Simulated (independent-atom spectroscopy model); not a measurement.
Simulated ion backscattering from a thin film (Rutherford cross sections with L'Ecuyer screening, mean atomic weights, no energy loss or resonances); ideal resolution, and atoms about as light as the ion give no peak. Conditions: 3 MeV ⁷Li ions, scattering angle 170°.

**Question.** Which composition gives this spectrum?

```tsv
energy (keV)	relative intensity
2288	11.3
2353	13.4
2534	100.0
```

In this model the signal per atom, relative to the largest, is 0.451 for the peak at 2288, 0.535 for the peak at 2353, 1.00 for the peak at 2534.

A. Ho₄InRh
B. Ho₂In₂Rh
C. HoInRh
D. HoIn₅Rh

**Answer.** A. Assignments: 2288 Rh, 2353 In, 2534 Ho. Intensity over signal per atom gives Rh 11.3/0.451 ≈ 25, In 13.4/0.535 ≈ 25, Ho 100.0/1.00 ≈ 100, in the ratio 1 : 1 : 4.
